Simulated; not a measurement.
SrF2 (fluorite), relaxed and computed with several functionals (plane waves, PAW). Much of their spread follows the volume that each gives.

```
functional  V (Å³/atom)  K_Hill (GPa)
----------  -----------  ------------
PBEsol            15.90          72.9
LDA               15.13             ?
PBE               16.75          64.6
r²SCAN            16.18          74.4
```

**Question.** Fit a straight line to ln K against ln V and predict the withheld value.

**Answer.** Least squares on the 3 shown rows: ln K = -2.57 × ln V + (11.425), with a scatter of 3 %. For LDA this gives 85.0. The run itself gave 85.3, within the scatter.

All cells were relaxed under the symmetry of their starts (and spin orders); stability against distortions was not tested throughout. Spin–orbit coupling is left out wherever it is not named.

Potentials: the later of the program's two PAW sets.

The program is a plane-wave DFT code.
